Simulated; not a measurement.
The elements of this relaxed crystal are hidden behind letters.

```
lattice vectors (Å)
   4.4509    0.0000    0.0000
   0.0000    4.4509    0.0000
   0.0000    0.0000    4.4509
fractional positions
X 0.0000 0.5000 0.0000
X 0.0000 0.0000 0.5000
X 0.5000 0.0000 0.0000
X 0.5000 0.5000 0.5000
Z 0.5000 0.0000 0.5000
Z 0.5000 0.5000 0.0000
Z 0.0000 0.5000 0.5000
```

Theory: DFT PBE, scalar-relativistic, plane waves, PAW. Settings of the last relaxation (7-atom cell): 420 eV, 8×8×8 k points, Gaussian smearing of 0.10 eV, no spin polarisation.

| Item | Value |
| --- | --- |
| Space group | Pm-3m (No. 221) |
| Conventional cell | a = 4.451 Å |
| Volume per atom | 12.60 Å³ |
| Density | 7.68 g/cm³ |
| Formation energy | −0.43 eV/atom |
| Gap on the 8×8×8 mesh of the 7-atom cell | 0 eV (a metal) |

Energies are uncorrected and count from the elements' standard states at the same level.

Problem. X is a d-block element of period 5 and Z is a p-block element of period 2. Which elements are they?

Solution. X = Nb, Z = C, so the formula is Nb4C3. Density times volume gives a mean mass of 7.68 × 12.60/1.6605 = 58.3 u per atom, and this set has 58.2 u. Nb on a site of symmetry 4/mmm is surrounded by 4 C at 2.23 Å; Nb on a site of symmetry m-3m has 6 C at 2.23 Å; C is surrounded by 6 Nb at 2.23 Å. 

A structure relaxed within its symmetry needn't be a true minimum. Another cell of Nb4C3 relaxed alike, in R-3m (a Materials Project cell), lies 117 meV/atom lower, so this cell isn't the stable form at this level.

Wall-clock times with 7 atoms in the input, where recorded: PBE single point (2 runs), 1.4 to 5.2 s each; PBE cell relaxation (2 runs), 23 s to 2.9 min each. They ran on one thread of AMD EPYC 7R43 (Zen 3). Launch command: `dft run input.yaml --threads 1 --pin off --max-ram 2560MiB --backend cpu --events-out ev --progress --plain --runs-dir out`. The times give a sense of scale, and aren't a controlled comparison. The hosts were shared, and the program was a development build.
